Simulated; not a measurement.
MgF$_{2}$ (rutile, P4_2/mnm) under volume change, the unnamed program at the PBEsol level (PAW), shape and atoms relaxed at each volume.

```json
[
 {"V (Å³/atom)": "10.001", "E − E(relaxed) (meV/atom)": "32.3", "P (GPa)": "11.37", "gap on the k-mesh (eV)": "7.53"},
 {"V (Å³/atom)": "10.331", "E − E(relaxed) (meV/atom)": "13.5", "P (GPa)": "6.95", "gap on the k-mesh (eV)": "7.30"},
 {"V (Å³/atom)": "10.661", "E − E(relaxed) (meV/atom)": "3.2", "P (GPa)": "3.19", "gap on the k-mesh (eV)": "7.09"},
 {"V (Å³/atom)": "10.990", "E − E(relaxed) (meV/atom)": "0.0", "P (GPa)": "0.01", "gap on the k-mesh (eV)": "6.89"},
 {"V (Å³/atom)": "11.320", "E − E(relaxed) (meV/atom)": "2.8", "P (GPa)": "-2.68", "gap on the k-mesh (eV)": "6.70"},
 {"V (Å³/atom)": "11.650", "E − E(relaxed) (meV/atom)": "10.7", "P (GPa)": "-4.95", "gap on the k-mesh (eV)": "6.52"},
 {"V (Å³/atom)": "11.980", "E − E(relaxed) (meV/atom)": "22.9", "P (GPa)": "-6.83", "gap on the k-mesh (eV)": "6.36"}
]
```

Q: What does a third-order Birch–Murnaghan fit give for V₀, B₀ and B′?

A: V₀ = 10.99 Å³/atom, B₀ = 97.0 GPa, B′ = 4.6.

Q: How does the gap respond to pressure near equilibrium?

A: dE_g/d ln V ≈ -6.4 eV, so dE_g/dP = −(dE_g/d ln V)/B₀ ≈ 66 meV/GPa (for the gap sampled on this mesh).

The cell was relaxed with PBEsol under the symmetry of its start.

Potentials: the earlier of the program's two PAW sets. The files were generated under PBE; for other functionals the program regenerates the frozen cores, and for LDA and PBEsol the local potential too.
